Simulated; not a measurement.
GeI:
```
CELL_PARAMETERS angstrom
      4.30350     0.00000     0.00000
     -2.15175     3.72694     0.00000
      0.00000     0.00000    38.00000
ATOMIC_POSITIONS crystal
  Ge 0.33333 0.66667 0.49097
  Ge 0.66667 0.33333 0.50903
  I  0.33333 0.66667 0.42356
  I  0.66667 0.33333 0.57644
```
The layer is periodic in x and y and isolated along z.

Relaxed with PBE.

Task: All from PBE in a plane-wave PAW code, unless another level is named. Give the highest zone-centre frequency.

Result: 251 cm⁻¹.

Task: What about the dynamical stability at Γ?

Result: no clearly imaginary mode.

Space group P-3m1 (capped honeycomb (chair)-type). The layer was typed in or built on a layer type; whether it exists free-standing was not checked. Symmetry was held in the PBE relaxation. As this level gives no gap, phonon frequencies hold no LO–TO term and depend on the k-mesh and smearing (Fermi–Dirac, 0.1 eV here). Scalar-relativistic: spin–orbit coupling is off unless named, which matters more the heavier the elements.

Potentials: the later of the program's two PAW sets.
